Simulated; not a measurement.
HgF2 (fluorite, space group No. 225), a = 5.5348 Å, b = 5.5348 Å, c = 5.5348 Å, α = 90.00°, β = 90.00°, γ = 90.00°; the cell used has 3 atoms.

Relaxed with r²SCAN+D4. Independent-particle spectrum: no excitons, no local fields, no scissors shift; 0.1 eV broadening; ε₁ of the summed bands alone.

Question: Tabulate the dielectric function from plane-wave PAW r²SCAN+D4.

Answer: 

| E (eV) | ε₁ xx | ε₂ xx |
|---|---|---|
| 0.0 | 3.16 | 0.00 |
| 0.4 | 3.17 | 0.00 |
| 0.8 | 3.20 | 0.00 |
| 1.2 | 3.26 | 0.00 |
| 1.6 | 3.37 | 0.02 |
| 2.0 | 3.48 | 0.10 |
| 2.4 | 3.60 | 0.17 |
| 2.8 | 3.84 | 0.24 |
| 3.2 | 4.14 | 0.94 |
| 3.6 | 3.77 | 1.31 |
| 4.0 | 3.49 | 1.47 |
| 4.4 | 3.26 | 1.55 |
| 4.8 | 3.08 | 1.59 |
| 5.2 | 2.92 | 1.61 |
| 5.6 | 2.79 | 1.62 |
| 6.0 | 2.67 | 1.56 |
| 6.4 | 2.76 | 1.62 |
| 6.8 | 2.88 | 1.69 |
| 7.2 | 2.46 | 2.61 |
| 7.6 | 2.17 | 2.92 |
| 8.0 | 0.98 | 1.79 |
| 8.4 | 1.24 | 0.79 |
| 8.8 | 2.11 | 0.45 |
| 9.2 | 2.75 | 0.95 |
| 9.6 | 3.36 | 1.25 |
| 10.0 | 1.39 | 3.04 |
| 10.4 | 1.08 | 2.01 |
| 10.8 | 1.13 | 1.38 |
| 11.2 | 1.65 | 0.69 |
| 11.6 | 2.38 | 1.07 |
| 12.0 | 2.17 | 1.73 |

Question: From ε at 2.9 eV (xx: 3.98 + 0.28i), find n, k, the normal reflectivity and the absorption coefficient.

Answer: n = 2.00, k = 0.070, R = 11 %, α = 2kE/ħc = 21000 cm⁻¹.

With all bands, ε∞ without local fields is 3.48.

Space group Fm-3m (fluorite). The workflow started from a Materials Project entry (that database holds measured and hypothetical structures alike); the Crystallography Open Database files this formula in space group No. 225, but the cells were not matched. Whether it is the stable phase at ambient conditions was not checked. The cell was relaxed with r²SCAN+D4 under the symmetry of its start; whether a distortion lowers the energy is not shown. Scalar-relativistic: spin–orbit coupling is off unless named, which matters more the heavier the elements.

Potentials: the later of the program's two PAW sets.
